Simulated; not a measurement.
The computed numbers are results of PBEsol, scalar-relativistic (no spin polarisation) in a plane-wave PAW code at 420 eV, 10×10×10 k-mesh, Gaussian smearing of 0.05 eV. The datasets are the program's generated set soft_2.

A compound XTe has these computed properties.

| Property | Result |
| --- | --- |
| Space group | R-3m (No. 166) |
| Conventional cell | a = 4.232 Å, b = 4.232 Å, c = 11.700 Å, α = 90.00°, β = 90.00°, γ = 120.00° |
| Volume | 30.25 Å³/atom |
| Band gap | zero (metallic) |
| Density of states at the Fermi level | 0.76 states/(eV·atom) |
| f electrons (orthogonalised atomic orbitals) | X 0.69 |
| Formation energy from the elements (0 K, uncorrected) | -1.03 eV/atom |

Sites: X on 3b, Te on 3a.

Task: Which element is X?
A. Ac
B. Th
C. Pa
D. Ra

Result: B. X is Th, so the compound is ThTe.

The start was a prototype's sites filled with these elements. The Crystallography Open Database lists the compound in space group Pm-3m, so this is a trial structure.

For elements this heavy, spin–orbit coupling would shift levels and gaps; it isn't included here.

Wall-clock times with 2 atoms in the input, where recorded: PBEsol fixed-volume relaxation (4 runs), 4.4 to 12 s each; PBEsol single point, 8.1 s. They ran on 4 threads of Arm Neoverse V1. This isn't a like-for-like benchmark. The hosts were shared, so the times are rough. The program was a development build.
